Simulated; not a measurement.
Si₃N₄:
```xyz
14
Lattice="7.6057 0.0000 0.0000 -3.8029 6.5868 0.0000 0.0000 0.0000 2.9057" Properties=species:S:1:pos:R:3 pbc="T T T"
Si    -1.5918     5.0675     0.7264
Si     0.2102     2.6745     0.7264
Si     1.3816     5.4316     0.7264
Si     5.3947     1.5193     2.1793
Si     3.5927     3.9123     2.1793
Si     2.4213     1.1552     2.1793
N      2.3934     0.2059     0.7264
N      6.2308     1.9698     0.7264
N      2.7845     4.4111     0.7264
N      1.4095     6.3809     2.1793
N     -2.4279     4.6170     2.1793
N      1.0184     2.1757     2.1793
N      0.0000     4.3912     0.7264
N      3.8029     2.1956     2.1793
```

This is the r²SCAN-relaxed structure.

### Question
All from r²SCAN (plane waves, PAW), unless another level is named. Predict the Bader charges.

### Answer
Si +3.21, N -2.41 to -2.40 e.

Space group P6_3/m. Symmetry was held in the r²SCAN relaxation.

Potentials: the later of the program's two PAW sets.
